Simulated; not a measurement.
**Is this AlGa₃N₄ stable against decomposition?**

Computed with DFT PBE, scalar-relativistic, plane waves, PAW. All cells share a 420 eV cutoff and Γ-centred k meshes spaced at most about 0.3 Å⁻¹ (2π included). No spin polarisation.

Formation energies are uncorrected and refer to the elements' standard structures at the same level (N₂ as a molecule).

These are static total energies at zero pressure.

The competitors are the elements and 8 reference phases of this chemical system (from databases or known types: Al2GaN3, Al3Ga, Al3GaN4, AlGa3, AlGa3N4, AlGaN2, AlN, GaN), relaxed at the same level; other known phases may be missing.

The candidate was reached from: Al and Ga ordered on rock salt sites.

```xyz
8
Lattice="-2.1094 2.1094 4.2301 2.1094 -2.1094 4.2301 2.1094 2.1094 -4.2301" Properties=species:S:1:pos:R:3 pbc="T T T"
Al    0.0000    0.0000    0.0000
Ga    2.1094    0.0000    2.1151
Ga    0.0000    2.1094    2.1151
Ga    0.0000    0.0000    4.2301
N     0.0000    2.1094    0.0000
N     2.1094    0.0000    0.0000
N     0.0000    0.0000    2.0561
N     0.0000    0.0000    6.4041
```

The lowest competing mixture at this composition:

| phase | space group | source | share of atoms | ΔE_f (eV/atom) |
| --- | --- | --- | --- | --- |
| AlN | P6_3mc (No. 186) | COD | 0.2500 | -1.368 |
| GaN | P6_3mc (No. 186) | Materials Project | 0.7500 | -0.443 |

Question: What are the hull's energy here, the candidate's formation energy and its margin?

Answer: The hull lies at -0.674 eV/atom, the weighted sum of the last column. The candidate has -0.250 eV/atom, which is 0.42 eV/atom above it. The candidate matches no cell in the subsets of the Crystallography Open Database and the Materials Project at hand. The margin is far too high for a likely synthesis.
